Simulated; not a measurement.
Monolayer C2N (holey C2N-type, P6/mmm in the vacuum cell, 18 atoms) under equal strain ε along x and y, atoms relaxed, PBE in a plane-wave PAW code. Strained cells keep size and symmetry, so buckling is not allowed; words on stability below refer to the unstrained layer.

| ε (%) | tension xx (N/m) | gap on the k-mesh (eV) |
|---|---|---|
| -4 | -9.69 | 1.53 |
| -2 | -4.44 | 1.65 |
| 0 | 0.00 | 1.71 |
| 2 | 3.72 | 1.71 |
| 4 | ? | ? |

Task: Fit the shown tensions and predict the withheld one.

Result: A parabola gives σ = 0.01 + 204.2ε + (-956)ε² N/m, whose slope estimates C11 + C12. At ε = 0.04 that is 6.65 N/m. The run itself gave 6.79 N/m.

Task: Do the same for the gap, with a straight line.

Result: E_g = 1.68 + (3.00)ε eV gives 1.80 eV. The run gave 1.61 eV, so a line does not hold over the range.

The layer was typed in or built on a layer type; whether it exists free-standing was not checked. It is flat by the symmetry kept. The cell was relaxed with PBE under the symmetry of its start; whether a distortion lowers the energy is not shown.

Potentials: the later of the program's two PAW sets.
